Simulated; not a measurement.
Bi₂Te₃:
```
Bi2Te3
1.0
    2.20035     1.27037    10.53274
   -2.20035     1.27037    10.53274
    0.00000    -2.54074    10.53274
Bi Te
2 3
Cartesian
  0.00000   0.00000  12.57612
  0.00000   0.00000  19.02209
  0.00000   0.00000   0.00000
  0.00000   0.00000   6.77969
  0.00000   0.00000  24.81851
```

Relaxed with r²SCAN+D4.

Problem. Give charges and volumes of the independent atoms from Bader basins, with the unnamed program at the r²SCAN+D4 level (PAW).

Solution. 

```tsv
atom	Bader charge (e)	Bader volume (Å³)
Bi1	+0.78	27.3
Te3	-0.68	38.0
Te4	-0.44	42.0
```

Space group R-3m. The cell was relaxed with r²SCAN+D4 under the symmetry of its start. Scalar-relativistic: spin–orbit coupling is off unless named, which matters more the heavier the elements.

Potentials: the later of the program's two PAW sets.
